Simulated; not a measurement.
KNbO₃ (cubic perovskite)

```
CELL_PARAMETERS angstrom
      4.02639     0.00000     0.00000
      0.00000     4.02639     0.00000
      0.00000     0.00000     4.02639
ATOMIC_POSITIONS crystal
  K  0.00000 0.00000 0.00000
  Nb 0.50000 0.50000 0.50000
  O  0.00000 0.50000 0.50000
  O  0.50000 0.50000 0.00000
  O  0.50000 0.00000 0.50000
```

The slice is a {100} plane (indices of the conventional cell) through the point (0.000, 0.000, 0.000) (fractional), spanned by u = [100] and v = [010] in vectors of this cell: u (4.03 Å) and v (4.03 Å, at 90° to u). It covers one period; positions are fractions (u, v).

Method: PBE (plane waves to 420 eV, PAW, scalar-relativistic). k mesh 8×8×8. Inside the PAW spheres the values are not all-electron values, and peaks at nuclei hang on which shells count as valence. KNbO3 is run without spin polarisation. KNbO3 was relaxed with its symmetry unable to fall. This is a high-temperature form of KNbO3.

**Question.** Around which element is the density of the highest valence band (whole band, smooth part) largest on this plane?

**Answer.** O. Mean over a disc round each atom, of radius 0.45 times the shortest bond: O 0.169, K 0.001 e/Å³.

**Question.** Around which element is the density of the lowest conduction band (whole band as if filled, smooth part) largest on this plane?

**Answer.** O. Mean over a disc round each atom, of radius 0.45 times the shortest bond: O 0.040, K 0.001 e/Å³.

**Question.** Predict the map of the electron localisation function (ELF) on the slice.

**Answer.** 
```
v \ u  0.00  0.12  0.25  0.38  0.50  0.62  0.75  0.88
-----  ----  ----  ----  ----  ----  ----  ----  ----
0.88   0.86  0.87  0.37  0.02  0.04  0.02  0.37  0.87
0.75   0.70  0.37  0.03  0.38  0.61  0.38  0.03  0.37
0.62   0.02  0.02  0.38  0.81  0.80  0.81  0.38  0.02
0.50   0.01  0.04  0.61  0.80     x  0.80  0.61  0.04
0.38   0.02  0.02  0.38  0.81  0.80  0.81  0.38  0.02
0.25   0.70  0.37  0.03  0.38  0.61  0.38  0.03  0.37
0.12   0.86  0.87  0.37  0.02  0.04  0.02  0.37  0.87
0.00      x  0.86  0.70  0.02  0.01  0.02  0.70  0.86
```

Values: electron localisation function (ELF). Points within 0.4 Å of a nucleus are blanked (x), as the pseudised field means little there.
